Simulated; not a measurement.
An input:

Input:
```yaml
crystal:
  lattice:
    - [4.6773852482, 2.3931715379, 0.0]
    - [-4.6773852482, 2.3931715379, 0.0]
    - [-4.283132557, 0.0, 7.9888796888]
  atoms:
    - { symbol: Ba, position: [0.8573800276, 0.8573800276, 0.75] }
    - { symbol: Ba, position: [0.1426199724, 0.1426199724, 0.25] }
    - { symbol: S, position: [0.1921195621, 0.5150224117, 0.4790175072] }
    - { symbol: S, position: [0.8078804379, 0.4849775883, 0.5209824928] }
    - { symbol: S, position: [0.5150224117, 0.1921195621, 0.0209824928] }
    - { symbol: S, position: [0.4849775883, 0.8078804379, 0.9790175072] }
kpoints:
  mp_grid: { grid: [7, 7, 4] }
hamiltonian:
  xc: r2scan
  pseudopotentials: { kind: paw }
scf:
  occupations: { method: gaussian, width: 0.01 }
relax:
  f_tol: 0.01
  max_steps: 60
  cell: { stress_tol: 0.008 }
output: { eigenvalues: true }
```

Task: How many symmetry operations and irreducible k-points will the run report?

Result: 4 operations, 60 of 196 k-points.

Task: With a cutoff of 500 eV, how many plane waves at Γ?

Result: 4557.

It took roughly 110 core-seconds on shared server cores.

Space group C2/c. The first step of the workflow began from a Materials Project structure, measured or hypothetical; the Crystallography Open Database files this formula in space group No. 15, but the cells were not matched. Its standing as an ambient phase is unchecked. The r²SCAN relaxation kept the symmetry of its start; whether a distortion lowers the energy is not shown. Spin–orbit coupling is left out wherever it is not named.

Potentials: the later of the program's two PAW sets.

The program is a plane-wave DFT code.
